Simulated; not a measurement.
# Data sheet: PtRhN2 (DFT)

PtRhN₂:
```cif
data_N2PtRh
_chemical_formula_sum 'Rh1 Pt1 N2'
_space_group_name_H-M_alt 'P 1'
_space_group_IT_number 1
_cell_length_a 6.40698
_cell_length_b 6.40698
_cell_length_c 6.40698
_cell_angle_alpha 26.362
_cell_angle_beta 26.362
_cell_angle_gamma 26.362
loop_
_space_group_symop_operation_xyz
  'x, y, z'
loop_
_atom_site_label
_atom_site_type_symbol
_atom_site_fract_x
_atom_site_fract_y
_atom_site_fract_z
_atom_site_occupancy
Rh1 Rh 0.50000 0.50000 0.50000 1
Pt1 Pt 0.00000 0.00000 0.00000 1
N1 N 0.89548 0.89548 0.89548 1
N2 N 0.10452 0.10452 0.10452 1
```

Space group R-3m (No. 166); conventional cell a = b = 2.9219 Å, c = 18.5427 Å, α = β = 90.00°, γ = 120.00°.

Method: the unnamed program at the r²SCAN level (PAW). The cell and atoms are relaxed at this level. Other levels are named where they apply.

### Cell and energy

```json
{
  "volume_per_atom": "11.42 Å³",
  "density": "11.85 g/cm³",
  "Formation energy from the elements (no fitted shifts)": "0.50 eV/atom"
}
```

### Electronic structure

```json
{
 "electronic_character": "metallic (no gap)",
 "Density of states at the Fermi level": "0.78 states/eV per atom (mean over ±0.08 eV)",
 "Gap with spin–orbit coupling": "none (metallic)"
}
```

### Magnetism

```json
{
  "magnetic_order": "non-magnetic (starting moments vanished)"
}
```

### Mechanics

```json
{
  "Bulk modulus (Birch–Murnaghan fit)": "236 GPa",
  "Pressure derivative B′": "4.6"
}
```

### Charges

```json
{
 "bader_charges": "Rh +1.22, Pt +0.54, N -0.88 e"
}
```

The start of the workflow was typed in or built on a structure type; neither database checked (COD, Materials Project) lists it. Its standing as an ambient phase is unchecked. The cell was relaxed with r²SCAN under the symmetry of its start; whether a distortion lowers the energy is not shown. The workflow began spin-polarised and lost its moments. Its formation energy is positive at this level, so the cell may be metastable or incomplete. The references are the lowest solids computed at this level, not always the standard phases (solids in place of the gases). Spin–orbit coupling is left out wherever it is not named.

Potentials: the earlier of the program's two PAW sets. The files were generated under PBE; for other functionals the program regenerates the frozen cores, and for LDA and PBEsol the local potential too.
